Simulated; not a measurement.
MoRu (rock salt), relaxed with r²SCAN (plane waves, PAW): a = b = c = 5.0717 Å, α = β = γ = 90.00°.

- ΔH_f (eV/atom): 0.90
- B₀ by P(V) fit (GPa): 230

**Question.** The same phase is relaxed and computed with PBEsol in the same code. What are the cell and these values now?

**Answer.** a = b = c = 5.0432 Å, α = β = γ = 90.00°.

- ΔH_f (eV/atom): 0.95
- B₀ by P(V) fit (GPa): 236

Typed or built starts, not in the databases checked: MoRu, rock salt. Unstable at this level: MoRu, rock salt with r²SCAN; MoRu, rock salt with PBEsol. All cells were relaxed under the symmetry of their starts (and spin orders); stability against distortions was not tested throughout. Rows with no word on spin ran without spin polarisation. Scalar-relativistic: spin–orbit coupling is off unless named, which matters more the heavier the elements.

Potentials: the earlier of the program's two PAW sets. The files were generated under PBE; for other functionals the program regenerates the frozen cores, and for LDA and PBEsol the local potential too.

The program is a plane-wave DFT code.

Formation energies count from the lowest solids of the elements computed at the same level, not from gases.
